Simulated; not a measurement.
One crystal and one scan (energy against volume) at two levels, PBEsol (plane waves to 420 eV, PAW, scalar-relativistic) and PBE (plane waves to 420 eV, PAW, scalar-relativistic), each from its own relaxed cell and on its own mesh. The cell shown is that of PBEsol.

hypothetical Zr (diamond)

```
Zr
1.0
    0.00000     3.06861     3.06861
    3.06861     0.00000     3.06861
    3.06861     3.06861     0.00000
Zr
2
Direct
  0.25000   0.25000   0.25000
  0.00000   0.00000   0.00000
```

This relaxed cell (volume V₀) is scaled evenly in all directions, its shape held. Symmetry pins the atoms to their sites.

E stands for the smeared free energy. Zr is run without spin polarisation. Zr was placed on the diamond prototype; in this space group it isn't among the measured cells at hand, so it is a hypothetical phase, unless it forms under other conditions; the measured cells at hand have space group No. 194 (hcp, the phase at ambient conditions) or 229 (bcc, the high-temperature phase). Zr was relaxed with its symmetry unable to fall. (PBE) Left out: 3 of 13 points, with atoms too close for the PAW data. (PBEsol) Left out: 5 of 13 points, with atoms too close for the PAW data. The points left out are the most compressed ones, so the two fits span different ranges of V/V₀, mostly on the expanded side, and a small difference in B₀ can stem from the range of the fit. Percentages come from the unrounded values.

Results of PBEsol:

* **Lattice constant a (Å)**: 6.137
* **Bulk modulus B₀ (third-order Birch-Murnaghan fit) (GPa)**: 39.4

Q: What does PBE give for the same quantities?

A: 
```csv
quantity,PBE,PBEsol − PBE
Lattice constant a (Å),6.278,-0.141 (-2.2 %)
Bulk modulus B₀ (third-order Birch-Murnaghan fit) (GPa),36.5,+2.9 (+8.0 %)
```

PBEsol gives the higher value for: bulk modulus B₀ (in these fits; the difference is too small to rank the two levels safely). PBEsol gives the lower value for: lattice constant a.

(Under strain, the slope of the energy per volume gives the stress and its curvature an elastic modulus.)
